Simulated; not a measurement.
**NaTlCl₂: stable or not**

It was reached by relaxing an invented guess, and it needn't be the stable form of this composition.

Level of theory: DFT PBE, scalar-relativistic, plane waves, PAW. Settings of the last relaxation (4-atom cell): 420 eV, 6×6×4 k points, Gaussian smearing of 0.02 eV, no spin polarisation.

```cif
data_structure
_symmetry_space_group_name_H-M 'Pmmm'
_symmetry_Int_Tables_number 47
_cell_length_a 3.8441
_cell_length_b 4.1494
_cell_length_c 7.6066
_cell_angle_alpha 90.000
_cell_angle_beta 90.000
_cell_angle_gamma 90.000
_cell_volume 121.33
loop_
_atom_site_label
_atom_site_type_symbol
_atom_site_symmetry_multiplicity
_atom_site_Wyckoff_symbol
_atom_site_fract_x
_atom_site_fract_y
_atom_site_fract_z
_atom_site_occupancy
Na1 Na 1 a 0.00000 0.00000 0.00000 1
Tl1 Tl 1 g 0.00000 0.50000 0.50000 1
Cl1 Cl 2 s 0.50000 0.00000 0.25238 1
```

Energies over the elements count from the elements' standard structures at the same level (Cl₂ as a molecule), with no fitted energy shifts.

Question: These tests were run: energy against the elements; phonons on a 2×2×1 q mesh; elastic tensor. What do they show?

Answer:

```json
{"test": "energy against the elements", "result": "−1.352 eV/atom"}
{"test": "phonons on a 2×2×1 q mesh", "result": "imaginary modes down to 26i cm⁻¹"}
{"test": "elastic tensor", "result": "least eigenvalue -3 GPa"}
```

It fails 2 tests: phonons on a 2×2×1 q mesh and elastic tensor. So it isn't even a local minimum.

Spin–orbit coupling, which can matter for Tl, is left out. The run for the phonons used a 6×6×4 k mesh. The run for the elastic tensor used a 6×6×4 k mesh.

Wall times, where recorded: PBE single point (4 atoms), 7.8 s; PBE cell relaxation (3 runs, 4 atoms), 12 s to 2.5 min each; PBE elastic-constant run (4 atoms), 11 min; PBE phonon run, 19 min. They ran on one thread of Arm Neoverse N1. Launch command: `dft run input.yaml --threads 1 --pin off --max-ram 2560MiB --backend cpu --events-out ev --progress --plain --runs-dir out`. The times give a sense of scale, and aren't a controlled comparison. The hosts were shared, and the program was a development build.
